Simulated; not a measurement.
BaO:
```xyz
2
Lattice="0.0000 2.7719 2.7719 2.7719 0.0000 2.7719 2.7719 2.7719 0.0000" Properties=species:S:1:pos:R:3 pbc="T T T"
Ba     0.0000     0.0000     0.0000
O      2.7719     2.7719     2.7719
```

Relaxed with r²SCAN.

Map the electron localisation function on the plane through (0.000, 0.000, 0.000) spanned by u = [1, 0, 0] and v = [0, 1, -1] in lattice vectors, from r²SCAN in a plane-wave PAW code.

x is the fraction of u, y of v (the angle between them is 90°; rows are the nearest grid lines); atoms in the plane: Ba at (0.00, 0.00), O at (0.50, 0.50).
```
|001899840000048998100|
|003899730000037998300|
|136999620000026999631|
|889997310121013799988|
|999974112454211479999|
|999741125777521147999|
|876311268898862113678|
|432112689999986211234|
|000025899888998520000|
|000147898646898741000|
|000257998424899752000|
|000147898646898741000|
|000025899888998520000|
|432112689999986211234|
|876311268898862113678|
|999741125777521147999|
|999974112454211479999|
|889997310121013799988|
|136999620000026999631|
|003899730000037998300|
|001899840000048998100|
```
Scale: ten equal steps from -0.001 (start of '0') to 0.871 (end of '9'), in the order '0123456789'; x runs from 0.000 to 1.00, y from 0.000 (bottom) to 1.00 (top).

The density is the valence pseudo-density with augmentation charge, so density and ELF within about 1 Å of a nucleus are not all-electron values.

Space group Fm-3m (rock salt). The r²SCAN relaxation kept the symmetry of its start; phonons on a q-mesh show no instability. Scalar-relativistic: spin–orbit coupling is off unless named, which matters more the heavier the elements.

Potentials: the later of the program's two PAW sets.
